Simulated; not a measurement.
# CeThCN

The computed numbers are results of LDA, scalar-relativistic (collinear spin) in a plane-wave PAW code at 420 eV, 8×8×6 k-mesh, Gaussian smearing of 0.05 eV. The datasets are the program's generated set soft_2.

```
CELL_PARAMETERS angstrom
3.63847 0.00000 0.00000
0.00000 3.63847 0.00000
0.00000 0.00000 5.07626
ATOMIC_POSITIONS crystal
C 0.00000 0.00000 0.00000
Ce 0.00000 0.00000 0.50000
N 0.50000 0.50000 0.50000
Th 0.50000 0.50000 0.00000
```

The chain of runs began from a structure of the Materials Project database, expanded in volume; all values here are this work's own. Such entries can be computed or ordered models and not known phases.

Magnetic state: non-magnetic, site spin moments none.

The cell is relaxed to zero pressure at this level.

Path: Γ–X–M–Γ–Z–R–A–Z | X–R | M–A, with Γ = (0.000, 0.000, 0.000), X = (0.000, 0.500, 0.000), M = (0.500, 0.500, 0.000), Z = (0.000, 0.000, 0.500), R = (0.000, 0.500, 0.500), A = (0.500, 0.500, 0.500) in reciprocal vectors of the calculation's cell.

**Question.** Is it a metal or an insulator, and if it has a gap, where are the band edges on this path?

**Answer.** A metal: bands cross the Fermi level.

Levels between -6 and 6 eV from the Fermi level at the path's named points (both spins alike):
| point | below E_F (eV) | above E_F (eV) |
| --- | --- | --- |
| Γ | -1.84 -1.84 -1.57 -1.52 -0.49 -0.49 | 0.15 0.21 0.52 0.90 0.90 1.16 1.35 1.35 1.70 1.70 1.84 2.87 3.65 3.83 4.14 4.30 4.30 4.50 5.14 |
| X | -3.75 -3.55 -3.16 -2.38 -1.53 -1.04 | 0.17 0.30 0.34 0.59 0.72 0.79 0.84 1.23 2.27 2.72 3.57 4.08 4.10 4.35 4.83 4.87 4.96 5.55 5.75 5.86 |
| M | -1.47 -1.47 -1.43 -1.43 -1.26 -0.43 | 0.29 0.29 0.43 0.43 0.63 0.80 1.18 1.18 1.33 3.44 3.44 4.11 4.54 4.54 4.87 4.91 5.71 |
| Z | -3.56 -2.31 -1.93 -1.93 -0.81 -0.68 -0.68 -0.40 | 0.52 0.54 0.54 0.72 0.85 1.28 1.28 3.05 3.05 3.35 3.39 3.66 5.24 5.24 5.53 5.54 5.57 5.57 5.68 |
| R | -4.59 -4.45 -3.41 -3.28 -2.70 -2.68 | 0.30 0.39 0.45 0.53 0.55 0.60 0.73 2.86 2.88 3.50 3.51 3.76 4.13 4.26 4.50 4.84 5.69 |
| A | -3.47 -2.35 -1.72 -1.72 -0.11 -0.11 | 0.17 0.17 0.42 0.42 0.63 0.73 0.76 1.62 1.62 3.34 3.34 3.44 3.44 3.96 4.10 4.28 |

The calculation's cell holds 33 valence electrons, an odd number. Without magnetic order each band takes two, so one stays part-filled and the crystal must be a metal. (Only strong correlation, outside this picture, could make a Mott insulator of it.)

No spin–orbit coupling, a notable omission for heavy elements. The run wasn't fully tested for a lower electronic state. The starting moments died out; a magnetic state reached from other starts isn't excluded.

The state of the open shells isn't shown to be the lowest, and forces and pressures are less sure for it.

The run behind this (4 atoms in its input, 2 SCF iterations) took 26 s of wall time on 4 threads of Arm Neoverse N1, with a peak memory of 0.74 GiB. The command was `dft run input.yaml --threads 4 --pin off --max-ram 4096MiB --backend cpu --events-out ev --progress --plain --runs-dir out`. The host was shared with other jobs. The program was a development build.
